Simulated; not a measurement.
The relaxed structure here is a generated cell of Fe: the first start was made by placing the elements on the sites of a structure type, and the end was not matched to a known phase here, so it may be hypothetical. Known forms of Fe include space group No. 229.

The end point of a relaxation of Fe. Space group Fd-3m (No. 227), diamond type. Computed with r2SCAN (plane waves to 500 eV, PAW, scalar-relativistic).

```xyz
2
Lattice="0.0000 2.4060 2.4060 2.4060 0.0000 2.4060 2.4060 2.4060 0.0000" Properties=species:S:1:pos:R:3 pbc="T T T"
Fe     3.6091     3.6091     3.6091
Fe     2.4060     2.4060     2.4060
```

- Volume per atom: 13.93 Å³
- Band gap: zero (metallic)
- Density of states at the Fermi level: about 1.2 states/eV/atom (0.05 eV Fermi–Dirac broadening, 17×17×17 k-mesh)
- Magnetic moment: zero (the starting moments vanished)
- Shortest distances: Fe–Fe 2.08 Å
- k-mesh: 17×17×17

Band energies at high-symmetry points (eV from the Fermi level; labels of this space group; no spin-orbit coupling), from −5 eV up to 0.8 eV:

```csv
point,energies
Γ,-3.02 -3.02 -2.73 -2.73 -2.73 -0.40 -0.40 -0.40
X,-3.85 -3.85 -2.65 -2.65 -1.54 -1.54 -0.80 -0.80
U,-4.00 -3.54 -2.88 -2.22 -1.80 -1.22 -1.21 -0.86
K,-4.00 -3.54 -2.88 -2.22 -1.80 -1.22 -1.21 -0.86
L,-3.50 -3.03 -2.86 -2.86 -2.74 -2.74 -1.26 0.18 0.18
W,-3.90 -3.90 -2.21 -2.21 -1.64 -1.64 -1.14 -1.14
```

No spin polarisation in the result: the starting moments vanished. A magnetic state may lie lower.

The run could not lose the symmetry of its start: the end is stationary, and may be a saddle point rather than a minimum.

All atoms sit on sites fixed by symmetry, so only the cell could relax.
